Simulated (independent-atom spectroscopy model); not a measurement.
## Sr₂TaGaO₆: ion backscattering

Material: Sr₂TaGaO₆, density 7.063 g/cm³ (from a cell in the Crystallography Open Database). Simulated ion backscattering from a thin film (Rutherford cross sections with L'Ecuyer screening, mean atomic weights, no energy loss or resonances); ideal resolution, and atoms about as light as the ion give no peak.

Input settings:

```yaml
task: "rbs"
elements: ["Sr", "Ta", "Ga", "O"]
counts: [2, 1, 1, 6]
density: 7.063   # g/cm^3
ion: "H"
ion_energy: 0.2   # MeV
scattering_angle: 165   # deg
```

Conditions: 0.2 MeV ¹H ions, scattering angle 165°.

| energy (keV) | assignment | relative intensity | kinematic factor | cross section (b/sr) |
| --- | --- | --- | --- | --- |
| 156.1 | O | 7.7 | 0.7805 | 2.12 |
| 189.0 | Ga | 19.0 | 0.9448 | 31.4 |
| 191.2 | Sr | 56.7 | 0.9558 | 46.9 |
| 195.7 | Ta | 100.0 | 0.9784 | 165 |

Task: How do the shares of the listed intensity compare with the atomic fractions?

Result: Ta: 54.5 % of the intensity, 10.0 % of the atoms; Sr: 30.9 % of the intensity, 20.0 % of the atoms; Ga: 10.4 % of the intensity, 10.0 % of the atoms; O: 4.2 % of the intensity, 60.0 % of the atoms. The Rutherford cross section grows roughly as Z².
